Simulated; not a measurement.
# Calculated field gradients at the nuclei for NiSb

The cell is an entry of the Crystallography Open Database (COD; perhaps a calculated or model structure) whose atoms were relaxed with PBE, the cell held.

```xyz
4
Lattice="3.9400 0.0000 0.0000 -1.9700 3.4121 0.0000 0.0000 0.0000 5.1400" Properties=species:S:1:pos:R:3 pbc="T T T"
Ni    0.0000    0.0000    0.0000
Ni    0.0000    0.0000    2.5700
Sb    0.0000    2.2748    1.2850
Sb    1.9700    1.1374    3.8550
```

Atom numbers follow the list; atoms alike are taken as one site, whose name carries the number of the first.

Computed with an electronic-structure code: DFT, r2SCAN, plane waves and PAW, scalar-relativistic, collinear spin, 500 eV cutoff, Γ-centred 10×10×7 k-points, Fermi–Dirac smearing 0.05 eV. Start moments as typed (μB): 3 on each Ni, none on the rest. The program fits them to the shells of the files, so those used differ somewhat.

C_Q = eQV_zz/h, which is 24.18 MHz for Q = 1 b and V_zz = 10²¹ V/m²; η = (V_xx − V_yy)/V_zz.

Ni-61: I = 3/2, Q = 162.0 mb; ¹²³Sb: I = 7/2, Q = -692.0 mb. Q values from Pyykkö, Mol. Phys. 116, 1328 (2018).

```
site  atoms (order as listed)                     first shell  V_xx, V_yy, V_zz (10²¹ V/m²)     η  C_Q (MHz)
  Ni                     1, 2  2 Ni at 2.57 Å, 6 Sb at 2.61 Å             1.51, 1.51, -3.03  0.00      -11.9
  Sb                     3, 4                  6 Ni at 2.61 Å            -4.19, -4.19, 8.37  0.00       -140
```

An axis of threefold or higher order runs through Ni and Sb, so V_zz lies along it and η is zero.

The program didn't check the stability of this electronic state in full, so a lower one may lie near. With no gap above 0.1 eV, as in a metal, the gradients can converge slowly in k. Without spin–orbit coupling (the program notes it for Sb) the gradients can shift by some per cent, and by up to a factor of two, as the program warns. With these PAW files V_zz is typically within 2 to 3 % of all-electron values, but misses above 10 % occur on Ni, Sb. The start moments die out, and the run ends without spin.

Hardware: 1 thread of Arm Neoverse V2 (aarch64; 28 cores open to the job, memory cap 3.0 GiB, no GPU), a shared host with a load of 0.9 a core. Wall time 1.9 min, CPU time 1.9 min, peak memory 0.76 GiB.
